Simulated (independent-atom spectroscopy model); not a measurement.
**X-ray reflectivity of CuO / BaTiO₃ / Zr / SiO₂**

Calculated: specular X-ray reflectivity by Parratt recursion with Névot-Croce roughness and Henke factors; no beam divergence or background; θ is the grazing angle of incidence, not 2θ. Photon energy 8047.8 eV; layers from the top.

```
 layer  density (g/cm³)  thickness (nm)  roughness of its top (nm)
   CuO             6.07            2.72                       0.49
BaTiO₃             5.72            9.62                       0.37
    Zr             5.73            4.24                       0.62
  SiO₂              2.2       substrate                       0.66
```

(θ (°), log₁₀ R): (0.100, -0.01), (0.150, -0.02), (0.200, -0.03), (0.250, -0.07), (0.300, -0.16), (0.350, -0.46), (0.400, -1.25), (0.450, -1.43), (0.500, -1.36), (0.550, -1.67), (0.600, -2.30), (0.650, -2.43), (0.700, -2.17), (0.750, -2.22), (0.800, -2.55), (0.850, -3.17), (0.900, -3.20), (0.950, -2.91), (1.000, -2.92), (1.050, -3.21), (1.100, -3.76), (1.150, -3.90), (1.200, -3.61), (1.250, -3.59), (1.300, -3.84), (1.350, -4.35), (1.400, -4.43), (1.450, -4.14), (1.500, -4.11), (1.550, -4.34), (1.600, -4.79), (1.650, -4.85), (1.700, -4.56), (1.750, -4.49), (1.800, -4.64), (1.850, -4.97), (1.900, -5.16), (1.950, -4.98), (2.000, -4.88), (2.050, -4.96), (2.100, -5.18), (2.150, -5.40), (2.200, -5.40), (2.250, -5.34), (2.300, -5.39), (2.350, -5.56), (2.400, -5.78), (2.450, -5.87), (2.500, -5.86), (2.550, -5.90)

The reflectivity stays below one half from 0.35° on. Away from its ends the grid shows 8 minima deeper than 0.02 in log₁₀ R, and log₁₀ R is -5.9 at 2.55°.
